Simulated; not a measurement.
MgSc3Ru2 (space group P4/mmm)

```
CELL_PARAMETERS angstrom
      3.20769     0.00000     0.00000
      0.00000     3.20769     0.00000
      0.00000     0.00000    10.74184
ATOMIC_POSITIONS crystal
  Mg 0.50000 0.50000 0.50000
  Sc 0.00000 0.00000 0.00000
  Sc 0.00000 0.00000 0.71510
  Sc 0.00000 0.00000 0.28490
  Ru 0.50000 0.50000 0.84822
  Ru 0.50000 0.50000 0.15178
```

The relaxed cell is deformed in two ways at once: its volume V is scaled, and at that volume it is stretched along z (the c axis of the conventional cell) so that c/a changes. Fractional atomic positions are held.

The numbers are results of PBEsol (plane waves to 420 eV, PAW, scalar-relativistic), not measurements. k mesh 14×14×5 (Γ-centred), Fermi-Dirac smearing 0.05 eV. Compression counts positive. As the atoms are clamped, bonds stretch with the cell, which overstates energies and stresses. With partly filled bands, the response to shear is sensitive to the k mesh, so small differences along c/a are uncertain. MgSc3Ru2 is run without spin polarisation. MgSc3Ru2 was relaxed with its symmetry unable to fall. This structure of MgSc3Ru2 comes from the Materials Project and wasn't matched to a measured cell, so whether it has been observed is unchecked.

At one point of the scan the stress tensor (GPa) is:

```
   -7.2      0.0      0.0
    0.0     -7.2      0.0
    0.0      0.0     -7.9
```

**Question.** Which point is it?
A) V/V₀ = 1.080, (c/a)/(c/a)₀ = 1.013
B) V/V₀ = 1.053, (c/a)/(c/a)₀ = 1.000
C) V/V₀ = 1.027, (c/a)/(c/a)₀ = 1.013
D) V/V₀ = 1.027, (c/a)/(c/a)₀ = 0.973

**Answer.** A, V/V₀ = 1.080, (c/a)/(c/a)₀ = 1.013

(Under strain, the slope of the energy per volume gives the stress and its curvature an elastic modulus.)
